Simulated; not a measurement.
Data:

MgTe:
```
CELL_PARAMETERS angstrom
      3.71285     0.00000     0.00000
      0.00000     3.71285     0.00000
      0.00000     0.00000     3.71285
ATOMIC_POSITIONS crystal
  Mg 0.00000 0.00000 0.00000
  Te 0.50000 0.50000 0.50000
```

This is the PBE-relaxed structure.

Problem. All from PBE in a plane-wave PAW code, unless another level is named. Give the electronic character.

Solution. metallic (no gap).

Problem. What about the density of states at the Fermi level?

Solution. 0.57 states/eV per atom (mean over ±0.08 eV).

Problem. Predict the formation energy from the elements (no fitted shifts).

Solution. -0.34 eV/atom.

Space group Pm-3m (CsCl type). A made-up cell: these elements were put on the sites of a structure type; neither database checked (COD, Materials Project) lists it. COD files the formula under space group No. 186, so this cell is another polymorph or a model. Whether it is the stable phase at ambient conditions was not checked. Symmetry was held in the PBE relaxation; whether a distortion lowers the energy is not shown. The references are the lowest solids computed at this level, not always the standard phases. Spin–orbit coupling is left out wherever it is not named.

Potentials: the later of the program's two PAW sets.
